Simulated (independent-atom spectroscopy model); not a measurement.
## Angle-resolved photoemission from 1.4 nm VO₂ on SiO₂

Calculated: angle-resolved photoelectron peak ratio of a uniform film on a substrate, with effective attenuation lengths from TPP-2M inelastic mean free paths (nominal band gaps) corrected for elastic scattering by the single-scattering albedo, Dirac-Hartree-Slater cross sections, magic-angle geometry in the dipole approximation. Angles are from the surface normal. Film VO₂ (4.54 g/cm³) on SiO₂ (2.2 g/cm³), photon energy 1486.7 eV, peaks V 2p3/2 (film) and Si 2s (substrate).

Attenuation lengths: 1.71 nm for the film peak in the film, 2.24 nm for the substrate peak in the film and 3.46 nm in the substrate.

The ratio is R = R∞·[1 − exp(−d/(L_f cos θ))]/exp(−d/(L_s cos θ)), with L_f and L_s the first two lengths and R∞ = 4.791 the ratio of the bulk signals, which holds the third.

```
emission angle (°)  film/substrate ratio
                 0                  5.00
                10                  5.10
                20                  5.42
                30                  6.03
                40                  7.11
                45                  7.95
                50                  9.12
                55                  10.8
```
